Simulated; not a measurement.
## Is this Dy₃AlC structure a true minimum?

It was reached by relaxing an invented guess, and it needn't be the stable form of this composition.

Theory: DFT PBE, scalar-relativistic, plane waves, PAW, and for the lanthanide a 4f-in-core norm-conserving potential. Plane waves to 630 eV, a k mesh through Γ of 6×6×6 on the computed 5-atom cell and Gaussian smearing (0.10 eV); no spin polarisation.

The cell below (5 atoms, space group Pm-3m (No. 221)) is relaxed within its symmetry.

```
CELL_PARAMETERS angstrom
4.87474 0.00000 0.00000
0.00000 4.87474 0.00000
0.00000 0.00000 4.87474
ATOMIC_POSITIONS crystal
Dy 0.50000 0.00000 0.00000
Dy 0.00000 0.50000 0.00000
Dy 0.00000 0.00000 0.50000
Al 0.50000 0.50000 0.50000
C 0.00000 0.00000 0.00000
```

For the test a repeat of it with 10 atoms (edges 4.87, 4.87, 9.75 Å) was strained at random (σ = 1.5 % a component), the atoms were moved at random (σ = 0.10 Å), and all was relaxed again on a coarse 4×4×2 mesh (in the run’s order of axes) with 0.20 eV smearing, with no symmetry imposed.

**Question.** Is the structure stable against such a distortion?

**Answer.** It returns, within 1 meV/atom of the unmoved cell on that mesh and with the same symmetry when read at 0.1 Å. No instability shows in this cell; modes of other wave vectors, which need another repeat, aren't tested.

The lanthanide is trivalent by construction, without f bands, f moments or other valences.

Wall times, where recorded: PBE single point (10 atoms), 54 s; PBE cell relaxation (2 runs, 5 to 10 atoms), 24 s to 5.8 min each. They ran on one thread of Intel Xeon at 2.5 GHz (Skylake/Cascade Lake). The times give a sense of scale, and aren't a controlled comparison. The hosts were shared, so the times are rough. The program was a development build.
